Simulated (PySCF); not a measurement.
C3H2BrF (SMILES FC=C=CBr): values from several kinds of calculation

```csv
quantity,value,level,conditions
dipole moment,1.37 D,"PBE/def2-TZVP, PySCF",[1]
dipole moment,1.53 D,"ωB97X/def2-TZVP, PySCF",[1]
highest occupied level,-6.57 eV,"PBE/def2-TZVP, PySCF",[1]
highest occupied level,-10.02 eV,"ωB97X/def2-TZVP, PySCF",[1]
mean static polarisability,61.4 bohr³,"PBE/def2-TZVP, PySCF",[1]
mean static polarisability,58.8 bohr³,"ωB97X/def2-TZVP, PySCF",[1]
orbital gap,4.59 eV,"PBE/def2-TZVP, PySCF",[1]
orbital gap,11.18 eV,"ωB97X/def2-TZVP, PySCF",[1]
```

[1] gas phase, geometry ωB97X-D3(BJ)/def2-SVP.

Levels differ between rows, so values are not all on one footing.
